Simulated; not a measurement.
KI (rock salt, Fm-3m) at seven volumes, plane-wave PAW HSE06, scaled uniformly. One row is withheld.

```csv
V (Å³/atom),P (GPa),gap on the k-mesh (eV)
41.472,1.32,5.13
42.839,0.80,5.04
44.206,0.36,4.96
45.573,0.00,4.88
46.941,-0.31,4.81
48.308,?,?
49.675,-0.78,4.68
```

Problem. Fit the shown pressures and predict the withheld one.

Solution. P = (3/2)B₀(x^(7/2) − x^(5/2))[1 + (3/4)(B′ − 4)(x − 1)] with x = (V₀/V)^(2/3). Least squares on the six rows gives V₀ = 45.562 Å³/atom, B₀ = 11.1 GPa, B′ = 4.89. At V = 48.308, x = 0.9617 and P = -0.56 GPa. The run itself gave -0.56 GPa.

Problem. Do the same for the gap.

Solution. A parabola in y = ln(V/V₀) gives E_g = 4.88 + (-2.5)y + (2)y² eV; at y = 0.0585 that is 4.74 eV. The run gave 4.75 eV.

Symmetry was held in the HSE06 relaxation. Scalar-relativistic: spin–orbit coupling is off unless named, which matters more the heavier the elements.

Potentials: the later of the program's two PAW sets.
